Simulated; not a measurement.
An input:

Input:
```yaml
crystal:
  lattice:
    - [0.0, 2.7220179961, 2.7220179961]
    - [2.7220179961, 0.0, 2.7220179961]
    - [2.7220179961, 2.7220179961, 0.0]
  atoms:
    - { symbol: Si, position: [0.25, 0.25, 0.25] }
    - { symbol: Si, position: [0.75, 0.75, 0.75] }
    - { symbol: Ni, position: [0.0, 0.0, 0.0] }
kpoints:
  mp_grid: { grid: [13, 13, 13] }
basis: { xc_grid: 2 }
hamiltonian:
  xc: pbe
  pseudopotentials: { kind: paw }
scf:
  occupations: { method: gaussian, width: 0.05 }
relax:
  f_tol: 0.01
  max_steps: 60
  cell: { stress_tol: 0.015 }
output: { eigenvalues: true }
```

Question: How many symmetry operations and irreducible k-points will the run report?

Answer: 48 operations, 84 of 2197 k-points.

Question: With a cutoff of 420 eV, how many plane waves at Γ?

Answer: 749.

It took very roughly 8 core-seconds on shared server cores.

Space group Fm-3m (fluorite or antifluorite type). The PBE relaxation kept the symmetry of its start. The run is not spin-polarised.

Potentials: the later of the program's two PAW sets.

The program is a plane-wave DFT code.
